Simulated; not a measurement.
A run. Input:

Input:
```yaml
crystal:
  lattice:
    - [3.576676257, 0.0, 0.0]
    - [0.0, 3.576676257, 0.0]
    - [0.0, 0.0, 5.2031424311]
  atoms:
    - { symbol: Hf, position: [0.0, 0.0, 0.0] }
    - { symbol: Hf, position: [0.5, 0.5, 0.5] }
    - { symbol: O, position: [0.0, 0.5, 0.196150765] }
    - { symbol: O, position: [0.0, 0.5, 0.696150765] }
    - { symbol: O, position: [0.5, 0.0, 0.303849235] }
    - { symbol: O, position: [0.5, 0.0, 0.803849235] }
kpoints:
  mp_grid: { grid: [8, 8, 6] }
hamiltonian:
  xc: r2scan
  pseudopotentials: { kind: paw }
scf:
  occupations: { method: gaussian, width: 0.01 }
relax:
  f_tol: 0.01
  max_steps: 60
  cell: { stress_tol: 0.03 }
output: { eigenvalues: true }
```

Output (shortened):

```
Pseudopotential: Hf, paw, valence charge 26
Pseudopotential: O, paw, valence charge 6
Functional definition: r2SCAN
Crystal: 6 atoms, lattice volume = 66.562 Å³
Basis set: ecut = 500 eV, 1707 PW (Γ), exchange–correlation on 108×108×160 points (64 copies of the dense FFT grid, shifted against one another)
Bands: 46, of which v1, the nominal top of the filled ones, is band 38 counted from 1 (37 counted from 0)
Symmetry: 16 space group operations
Space group: P42/nmc (ITA 137), of the structure as read, at distance tolerance 4.1e-5 Å
k-points: 60 of 384
SCF iter   1: F=—  HF=-33752.469885 eV  |F-HF|=—  |Δ(HF+E_count)|=         —  Δρ=1.07e-2  dr2=6.16e-2  dr2_τ=4.29e-1  ethr=1.77e-3  ⟨swp⟩=6.2  Hψ=8879  notcnv=0
preconditioner: auto → Resta (q_TF=auto, 2.789 Å⁻¹)
SCF iter   2: F=—  HF=-33752.581083 eV  |F-HF|=—  |Δ(HF+E_count)|=   1.11e-1  Δρ=5.71e-3  dr2=1.64e-2  dr2_τ=2.45e-3  ethr=8.10e-5  ⟨swp⟩=2.1  Hψ=5798  notcnv=0  defer=214
SCF iter   3: F=—  HF=-33752.580027 eV  |F-HF|=—  |Δ(HF+E_count)|=   1.06e-3  Δρ=3.46e-3  dr2=3.23e-3  dr2_τ=7.85e-4  ethr=2.15e-5  ⟨swp⟩=2.0  Hψ=4372  notcnv=0  defer=214
SCF iter   4: F=—  HF=-33752.580255 eV  |F-HF|=—  |Δ(HF+E_count)|=   2.27e-4  Δρ=9.41e-4  dr2=3.65e-4  dr2_τ=6.76e-5  ethr=4.25e-6  ⟨swp⟩=2.0  Hψ=4372  notcnv=0  defer=214
SCF iter   5: F=—  HF=-33752.580284 eV  |F-HF|=—  |Δ(HF+E_count)|=   2.89e-5  Δρ=1.68e-4  dr2=9.20e-6  dr2_τ=1.75e-6  ethr=4.81e-7  ⟨swp⟩=2.0  Hψ=4608  notcnv=0  defer=214
SCF iter   6: F=—  HF=-33752.580295 eV  |F-HF|=—  |Δ(HF+E_count)|=   1.10e-5  Δρ=2.51e-5  dr2=3.13e-7  dr2_τ=4.36e-8  ethr=1.21e-8  ⟨swp⟩=2.0  Hψ=4558  notcnv=0  defer=214
SCF iter   7: F=-33752.580295 eV  HF=-33752.580295 eV  |F-HF|=1.42e-8  |Δ(HF+E_count)|=   5.62e-8  Δρ=8.56e-6  dr2=5.12e-8  dr2_τ=2.37e-9  ethr=1.32e-10  ⟨swp⟩=9.4  Hψ=11834  notcnv=0
SCF 1 converged in 7 iterations: F = -33752.580295 eV  dr2 = 5.12e-8
relax step   1: F+E_penalty+E_count = -33752.58029469 eV  Δ(F+E_penalty+E_count) = +0.000e0 eV  max|allowed force component| = 2.110e-4 eV/Å  Δτ_max = 0.0000 Å  P = -0.006 GPa  Ω = 66.562 Å³  (7 SCF iters, dr2 threshold 1.00e-7 eV, accepted)
Crystal: 6 atoms, lattice volume = 66.558 Å³
iter 1 solved again at ethr=4.08e-10 eV; its pass at ethr=3.10e-3 eV (dr2=3.10e-7 eV) is discarded
SCF iter   1: F=—  HF=-33752.580293 eV  |F-HF|=—  |Δ(HF+E_count)|=         —  Δρ=3.27e-5  dr2=3.16e-7  dr2_τ=3.11e-6  ethr=4.08e-10  ⟨swp⟩=3.0  Hψ=12605  notcnv=0
preconditioner: auto → Resta (q_TF=auto, 2.789 Å⁻¹)
SCF iter   2: F=—  HF=-33752.580295 eV  |F-HF|=—  |Δ(HF+E_count)|=   1.77e-6  Δρ=1.93e-5  dr2=1.18e-7  dr2_τ=1.19e-8  ethr=4.08e-10  ⟨swp⟩=2.0  Hψ=5040  notcnv=0
SCF iter   3: F=—  HF=-33752.580295 eV  |F-HF|=—  |Δ(HF+E_count)|=   2.64e-8  Δρ=5.96e-6  dr2=2.15e-8  dr2_τ=3.18e-9  ethr=1.55e-10  ⟨swp⟩=2.0  Hψ=4440  notcnv=0
SCF iter   4: F=-33752.580295 eV  HF=-33752.580295 eV  |F-HF|=1.44e-9  |Δ(HF+E_count)|=   7.83e-9  Δρ=2.76e-6  dr2=2.77e-9  dr2_τ=4.40e-10  ethr=4.12e-12  ⟨swp⟩=3.1  Hψ=12344  notcnv=0
SCF 2 converged in 4 iterations: F = -33752.580295 eV  dr2 = 2.77e-9
relax step   2: F+E_penalty+E_count = -33752.58029528 eV  Δ(F+E_penalty+E_count) = -5.878e-7 eV  max|allowed force component| = 1.429e-3 eV/Å  Δτ_max = 0.0000 Å  P = +0.002 GPa  Ω = 66.558 Å³  energy of the carried Pulay correction = +1.719e-6 eV  (4 SCF …
Crystal: 6 atoms, lattice volume = 66.560 Å³
iter 1 solved again at ethr=9.52e-11 eV; its pass at ethr=3.10e-3 eV (dr2=7.23e-8 eV) is discarded
SCF iter   1: F=—  HF=-33752.580296 eV  |F-HF|=—  |Δ(HF+E_count)|=         —  Δρ=2.02e-5  dr2=8.15e-8  dr2_τ=1.30e-6  ethr=9.52e-11  ⟨swp⟩=3.0  Hψ=12695  notcnv=0
preconditioner: auto → Resta (q_TF=auto, 2.789 Å⁻¹)
SCF iter   2: F=—  HF=-33752.580297 eV  |F-HF|=—  |Δ(HF+E_count)|=   6.71e-7  Δρ=1.18e-5  dr2=2.73e-8  dr2_τ=4.28e-9  ethr=9.52e-11  ⟨swp⟩=2.0  Hψ=5040  notcnv=0
SCF iter   3: F=—  HF=-33752.580297 eV  |F-HF|=—  |Δ(HF+E_count)|=   6.13e-9  Δρ=1.70e-6  dr2=8.41e-10  dr2_τ=3.43e-10  ethr=3.59e-11  ⟨swp⟩=2.0  Hψ=5028  notcnv=0
SCF iter   4: F=—  HF=-33752.580297 eV  |F-HF|=—  |Δ(HF+E_count)|=  8.51e-10  Δρ=1.05e-6  dr2=2.81e-10  dr2_τ=8.22e-11  ethr=1.11e-12  ⟨swp⟩=2.0  Hψ=5040  notcnv=0
SCF iter   5: F=—  HF=-33752.580297 eV  |F-HF|=—  |Δ(HF+E_count)|=  2.47e-10  Δρ=5.80e-7  dr2=9.45e-11  dr2_τ=1.42e-11  ethr=1.00e-12  ⟨swp⟩=2.0  Hψ=3600  notcnv=0
SCF iter   6: F=-33752.580297 eV  HF=-33752.580297 eV  |F-HF|=2.18e-11  |Δ(HF+E_count)|=  6.55e-11  Δρ=1.69e-7  dr2=1.02e-11  dr2_τ=1.62e-12  ethr=1.00e-12  ⟨swp⟩=4.5  Hψ=12721  notcnv=0
SCF 3 converged in 6 iterations: F = -33752.580297 eV  dr2 = 1.02e-11
relax step   3: F+E_penalty+E_count = -33752.58029667 eV  Δ(F+E_penalty+E_count) = -1.981e-6 eV  max|allowed force component| = 4.032e-4 eV/Å  Δτ_max = 0.0000 Å  P = +0.000 GPa  Ω = 66.560 Å³  energy of the carried Pulay correction = +1.137e-6 eV  (6 SCF iters, accepted)
Crystal: 6 atoms, lattice volume = 66.560 Å³
iter 1 solved again at ethr=4.55e-8 eV; its pass at ethr=3.10e-3 eV (dr2=3.46e-5 eV) is discarded
SCF iter   1: F=—  HF=-33752.580294 eV  |F-HF|=—  |Δ(HF+E_count)|=         —  Δρ=5.34e-7  dr2=3.64e-11  dr2_τ=8.77e-11  ethr=4.55e-8  ⟨swp⟩=3.7  Hψ=17004  notcnv=0
preconditioner: auto → Resta (q_TF=auto, 2.789 Å⁻¹)
SCF iter   2: F=—  HF=-33752.580295 eV  |F-HF|=—  |Δ(HF+E_count)|=   4.53e-7  Δρ=2.96e-7  dr2=1.72e-11  dr2_τ=1.80e-11  ethr=1.00e-12  ⟨swp⟩=5.4  Hψ=18912  notcnv=0
SCF iter   3: F=-33752.580295 eV  HF=-33752.580295 eV  |F-HF|=1.46e-11  |Δ(HF+E_count)|=  1.46e-11  Δρ=2.00e-7  dr2=6.40e-12  dr2_τ=4.44e-12  ethr=1.00e-12  ⟨swp⟩=4.4  Hψ=12376  notcnv=0
SCF 4 converged in 3 iterations: F = -33752.580295 eV  dr2 = 6.40e-12
relax step   4: F+E_penalty+E_count = -33752.58029485 eV  Δ(F+E_penalty+E_count) = +1.816e-6 eV  max|allowed force component| = 4.029e-4 eV/Å  Δτ_max = 0.0000 Å  P = +0.000 GPa  Ω = 66.560 Å³  stress off target by 3.05e-4 GPa  SCF on the basis re-selected at …
basis re-selected at this cell: Δ(F+E_penalty+E_count) = +1.816e-6 eV, ΔP = +0.000 GPa vs the last step
the relaxation is at rest under the 16 symmetry operations that the run kept from its start: a minimum is not shown …
SCF converged after 3 iterations
Stability not checked: this state was not tested for a lower state beside it, because too few of the mixer's solves of this state at the end of the SCF gave a …
Free energy (F): -33752.580295 eV
Harris-Foulkes:  -33752.580295 eV  (|F-HF|=1.46e-11)
Internal energy: -33752.580295 eV  (E = F + TS)
E sigma→0 (E₀):  -33752.580295 eV
Fermi energy:    17.125347 eV
--- Per-component energies (eV) ---
  E_band       = 16.243271
  E_kinetic    = 1550.253825
  E_local      = -11684.996727  (includes V_loc(G=0)·N_el)
  E_nonlocal   = -2304.662235
  E_hartree    = 5355.789594
  E_xc         = -862.153129
  E_vxc        = -1010.846340  (∫ρ·V_xc dr)
  E_paw        = -14543.150387  (= ΣΔE_a)
  E_vpaw       = 2699.584407  (= ΣTr[D̂ρ^β])
  E_aug_tail   = 0.004053  (compensation charges beyond the density's cutoff)
  E_vtau       = 55.327064  (kinetic-family band-sum trace: ∫τ·v_τ [+ j·A + Jᵃ·Aᵃ] dr)
  E_ewald      = -11264.180569
  E_core_change = 0.515280  (= ΣΔE_core)
  E_smearing   =  0.000000  (= −TS)
  E_closure    =  0.000000  (closes the sum)
  Σ components = -33752.580295   (vs F -33752.580295, Δ=0.00e0)
  [band-id]    e_kinetic+e_local+e_nonlocal+2·e_hartree+e_vxc+e_vpaw+e_augmentation_tail+e_vtau = 16.243235   (vs E_band 16.243271, Δ=-3.58e-5)
--- Forces (eV/Å), atoms counted from 1 ---
  atom   1  Hf     0.00000000     0.00000000     0.00000000
  atom   2  Hf     0.00000000     0.00000000     0.00000000
  atom   3  O      0.00000000     0.00000000     0.00040292
  atom   4  O      0.00000000     0.00000000     0.00040292
  atom   5  O      0.00000000     0.00000000    -0.00040292
  atom   6  O      0.00000000     0.00000000    -0.00040292
  max |Σ_I F_I| component: 2.08e-17 eV/Å
--- Stress (GPa, compression-positive) ---
        0.000233       0.000000       0.000000
        0.000000       0.000233       0.000000
        0.000000       0.000000      -0.000305
  P = ⅓ Tr σ = 0.0001 GPa (0.001 kbar)
--- Band table (eV; the first three rows and the last of 60) ---
  k-point 0: bands = ["-47.3014", "-47.2852", "-15.6804", "-15.2930", "-15.2930", "-15.2536", "-15.1881", "-15.1881", "-4.4976", "-2.9440", "-2.6294", "-2.1481", "4.3395", "4.3395", "4.3440", "4.3524", "4.3524", "4.3672", "4.3738", "4.3826", "4.3826", …
  k-point 1: bands = ["-47.3003", "-47.2863", "-15.6541", "-15.2861", "-15.2861", "-15.2847", "-15.1952", "-15.1952", "-4.3870", "-2.8925", "-2.7828", "-2.1946", "4.3404", "4.3404", "4.3437", "4.3535", "4.3535", "4.3754", "4.3770", "4.3815", "4.3815", …
  k-point 2: bands = ["-47.2973", "-47.2892", "-15.5807", "-15.3677", "-15.2671", "-15.2671", "-15.2144", "-15.2144", "-4.0785", "-3.1645", "-2.7487", "-2.3393", "4.3428", "4.3428", "4.3472", "4.3554", "4.3554", "4.3754", "4.3796", "4.3796", "4.3797", …
  k-point 59: bands = ["-47.2823", "-47.2823", "-15.5371", "-15.5371", "-15.5371", "-15.5371", "-15.3487", "-15.3487", "-2.5834", "-2.5834", "-2.5834", "-2.5834", "4.3210", "4.3210", "4.3437", "4.3437", "4.3556", "4.3556", "4.3556", "4.3556", "4.3602", …
--- Relaxed structure (3 steps of the walk, 2 accepted, 1 SCFs on fresh bases) ---
  F+E_penalty+E_count = -33752.58029485 eV   max|allowed force component| = 4.029e-4 eV/Å   (the final SCF, on the basis selected at the relaxed cell)
  cell:  # Å, volume = 66.5596 Å³
    - [3.5767869362492815, 0.0, 0.0]
    - [0.0, 3.5767869362492815, 0.0]
    - [0.0, 0.0, 5.202651286079393]
  atoms:
    - { symbol: Hf, position: [0.0, 5.026911708464872e-88, 0.0] }
    - { symbol: Hf, position: [0.49999999999999994, 0.49999999999999994, 0.4999999999999999] }
    - { symbol: O, position: [0.0, 0.49999999999999994, 0.19615215911183248] }
    - { symbol: O, position: [0.0, 0.49999999999999994, 0.6961521591118323] }
    - { symbol: O, position: [0.49999999999999994, 0.0, 0.3038478408881674] }
    - { symbol: O, position: [0.49999999999999994, 0.0, 0.8038478408881675] }
```

Cost: around 90 core-seconds (rough) on shared cores.

Space group P4_2/nmc. This is a known high-temperature phase of the composition, computed here at zero pressure and temperature. The r²SCAN relaxation kept the symmetry of its start; whether a distortion lowers the energy is not shown. No spin polarisation was allowed. Scalar-relativistic: spin–orbit coupling is off unless named, which matters more the heavier the elements.

Potentials: the later of the program's two PAW sets.

The program is a plane-wave DFT code.
